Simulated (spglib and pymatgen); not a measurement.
Given:

```
CELL_PARAMETERS angstrom
      4.68366     0.00000     0.00000
      0.00000     4.68366     0.00000
      0.00000     0.00000     4.68366
ATOMIC_POSITIONS crystal
  V  0.25000 0.00000 0.50000
  V  0.75000 0.00000 0.50000
  V  0.50000 0.75000 0.00000
  V  0.50000 0.25000 0.00000
  V  0.00000 0.50000 0.75000
  V  0.00000 0.50000 0.25000
  Si 0.00000 0.00000 0.00000
  Si 0.50000 0.50000 0.50000
```

Q: Reduce this cell to its standard setting and name the space group.

A: Cubic, point group m-3m, Pearson symbol cP8, A15 (Cr3Si type) structure; the primitive cell holds 8 atoms. Sites, in one of the equivalent choices of origin:

Space group Pm-3n (No. 223); a = b = c = 4.6837 Å, α = β = γ = 90.00°

```tsv
atom	site	symmetry	x	y	z
V	6c	-4m.2	0.0000	0.5000	0.2500
Si	2a	m-3.	0.0000	0.0000	0.0000
```

The structure is the DFT-relaxed one (GGA, GGA+U or r2SCAN) of Materials Project entry mp-2567. By spglib and pymatgen, symprec 0.01 Å.
